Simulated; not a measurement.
The relaxed structure here is a generated cell of Hf: the first start was made by placing the elements on the sites of a structure type, and the end was not matched to a known phase here, so it may be hypothetical. Known forms of Hf include space group No. 194.

One stationary structure of Hf. Space group I4₁/amd (No. 141), AFLOW prototype A_tI4_141_a (A5, as in Sn). All values below come from PBE (plane waves to 420 eV, PAW, scalar-relativistic).

```xyz
2
Lattice="-2.7843 2.7843 1.5046 2.7843 -2.7843 1.5046 2.7843 2.7843 -1.5046" Properties=species:S:1:pos:R:3 pbc="T T T"
Hf     0.0000     2.7843     0.7523
Hf     0.0000     0.0000     0.0000
```

```yaml
volume_per_atom: 23.33 Å³
band_gap: zero (metallic)
Density of states at the Fermi level: about 1.2 states/eV/atom (0.05 eV Fermi–Dirac broadening, 17×17×17 k-mesh)
shortest_distances: Hf–Hf 2.88 Å
k-mesh: 17×17×17
```

Band energies at high-symmetry points (eV from the Fermi level; labels of this space group; no spin-orbit coupling), from −5 eV up to 3.7 eV:

```csv
point,energies
Γ,-2.85 -0.99 -0.99 0.25
X,-3.71 -3.71 -0.45 -0.45 0.89 0.89 2.28 2.28
M,-3.23 -3.23 0.16 0.16 0.22 0.22 3.30 3.30
Z,-1.60 -1.60 -1.06 -0.78 0.14 1.50 2.48 2.48
Z0,-1.60 -1.60 -1.06 -0.78 0.14 1.50 2.48 2.48
P,-1.86 -1.86 -1.85 -1.85 1.63 1.63
N,-2.79 -2.15 -0.97 -0.21 0.67 1.79 1.85
```

No spin polarisation in the result.

The run could not lose the symmetry of its start: the end is stationary, and may be a saddle point rather than a minimum.

All atoms sit on sites fixed by symmetry, so only the cell could relax.
